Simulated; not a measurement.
BN:
```cif
data_B2N2
_chemical_formula_sum 'B2 N2'
_space_group_name_H-M_alt 'P63mc'
_space_group_IT_number 186
_space_group_name_Hall 'P 6c -2c'
_cell_length_a 2.54391
_cell_length_b 2.54391
_cell_length_c 4.20786
_cell_angle_alpha 90.000
_cell_angle_beta 90.000
_cell_angle_gamma 120.000
loop_
_atom_site_label
_atom_site_type_symbol
_atom_site_symmetry_multiplicity
_atom_site_Wyckoff_symbol
_atom_site_fract_x
_atom_site_fract_y
_atom_site_fract_z
_atom_site_occupancy
B1 B 2 b 0.33333 0.66667 0.49991 1
N1 N 2 b 0.33333 0.66667 0.12529 1
```

Relaxed at zero pressure with the unnamed program at the r²SCAN level (PAW).

Q: The volume is lowered by 9 % and shape and atoms relax at that volume. What pressure results, and how do the axes share the change?

A: 43.8 GPa; a -3.1 %, b -3.1 %, c -3.1 %; the energy rises by 67 meV/atom.

Q: The gap sampled on the k-mesh is 5.75 eV before. And after?

A: 5.56 eV.

Q: Give the new structure.

A: 
Space group P6₃mc (No. 186); a = b = 2.4647 Å, c = 4.0794 Å, α = β = 90.00°, γ = 120.00°

| atom | site | symmetry | x | y | z |
|---|---|---|---|---|---|
| B | 2b | 3m. | 0.3333 | 0.6667 | 0.4996 |
| N | 2b | 3m. | 0.3333 | 0.6667 | 0.1256 |

The phase is kept; no other phase was compared at this pressure.

Space group P6_3mc (wurtzite). The r²SCAN relaxation kept the symmetry of its start.

Potentials: the later of the program's two PAW sets.
